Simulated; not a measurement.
Given:

Ca3SnO:
```cif
data_Ca3OSn
_chemical_formula_sum 'Ca3 Sn1 O1'
_space_group_name_H-M_alt 'Pm-3m'
_space_group_IT_number 221
_space_group_name_Hall '-P 4 2 3'
_cell_length_a 4.77455
_cell_length_b 4.77455
_cell_length_c 4.77455
_cell_angle_alpha 90.000
_cell_angle_beta 90.000
_cell_angle_gamma 90.000
loop_
_atom_site_label
_atom_site_type_symbol
_atom_site_symmetry_multiplicity
_atom_site_Wyckoff_symbol
_atom_site_fract_x
_atom_site_fract_y
_atom_site_fract_z
_atom_site_occupancy
Ca1 Ca 3 c 0.00000 0.50000 0.50000 1
Sn1 Sn 1 a 0.00000 0.00000 0.00000 1
O1 O 1 b 0.50000 0.50000 0.50000 1
```

This is the PBEsol-relaxed structure.

Task: All from PBEsol in a plane-wave PAW code, unless another level is named. What is the formation energy from the elements (no fitted shifts)?

Result: -1.69 eV/atom.

Task: Give the gap with spin–orbit coupling.

Result: at most about 0.05 eV. This is the smallest gap on the sampled mesh and path; between those points the bands can come closer still, so it is a near-touching of bands and not a settled gap.

The workflow started from an entry of the Crystallography Open Database (COD). Whether it is the stable phase at ambient conditions was not checked. The cell was relaxed with PBEsol under the symmetry of its start; its stability against distortions is not shown here. The references are the lowest solids computed at this level, not always the standard phases (solids in place of the gases). Spin–orbit coupling is left out wherever it is not named.

Potentials: the later of the program's two PAW sets.
